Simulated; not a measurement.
Question: Monolayer W2CF2 (M2XT2 MXene (fcc sites)-type, P-3m1 in the vacuum cell, 5 atoms) is relaxed with r²SCAN+D4 in a plane-wave PAW code. What in-plane lattice and thickness result?

Answer: a = 2.820 Å; 5.90 Å between the outermost nuclei.

Electronic character: metallic. Work function: 5.67 eV. Gap with spin–orbit coupling: none. Bader charges: F -0.71, W +1.47, C -1.53 e.

The layer was typed in or built on a layer type; whether it exists free-standing was not checked. The cell was relaxed with r²SCAN+D4 under the symmetry of its start; its stability against distortions is not shown here. The run is not spin-polarised. No Hubbard U is applied. Scalar-relativistic: spin–orbit coupling is off unless named, which matters more the heavier the elements.

Potentials: the later of the program's two PAW sets.
